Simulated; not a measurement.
Li:
```
CELL_PARAMETERS angstrom
      1.52802     0.88220     7.49974
     -1.52802     0.88220     7.49974
      0.00000    -1.76441     7.49974
ATOMIC_POSITIONS crystal
  Li 0.77775 0.77775 0.77775
  Li 0.22225 0.22225 0.22225
  Li 0.00000 0.00000 0.00000
```

Relaxed with PBEsol. Special points in fractions of this cell's reciprocal vectors: Γ (0.000, 0.000, 0.000); T (0.500, 0.500, 0.500); H2 (0.824, 0.176, 0.500); H0 (0.500, -0.176, 0.176); L (0.500, 0.000, 0.000); S0 (0.338, -0.338, 0.000); S2 (0.662, 0.000, 0.338); F (0.500, 0.000, 0.500).

List the band energies nearest the Fermi level at these points for the unnamed program at the PBEsol level (PAW).

In eV from the Fermi level; about four levels below and three above (degenerate sets whole), none deeper than 8.9 eV; points with the same levels are listed once.

```json
[
 {"k": "Γ", "below": "-3.57 -1.61 -1.61", "above": "5.68 5.68 12.91 12.91"},
 {"k": "T", "below": "-3.07 -3.07 -0.02", "above": "2.91 10.51 10.52"},
 {"k": "H2", "below": "–", "above": "1.51 1.83 2.17"},
 {"k": "L", "below": "-0.06", "above": "0.83 1.05 3.75"},
 {"k": "S0", "below": "–", "above": "1.51 1.97 2.17"},
 {"k": "F", "below": "–", "above": "0.24 0.32 1.18"}
]
```

Space group R-3m (9R (Sm type)). The workflow started from a Materials Project entry (that database holds measured and hypothetical structures alike); the Crystallography Open Database files this formula in space group No. 166, but the cells were not matched. It is not the phase usual at ambient conditions (space group No. 229). The cell was relaxed with PBEsol under the symmetry of its start; whether a distortion lowers the energy is not shown.

Potentials: the earlier of the program's two PAW sets. The files were generated under PBE; for other functionals the program regenerates the frozen cores, and for LDA and PBEsol the local potential too.
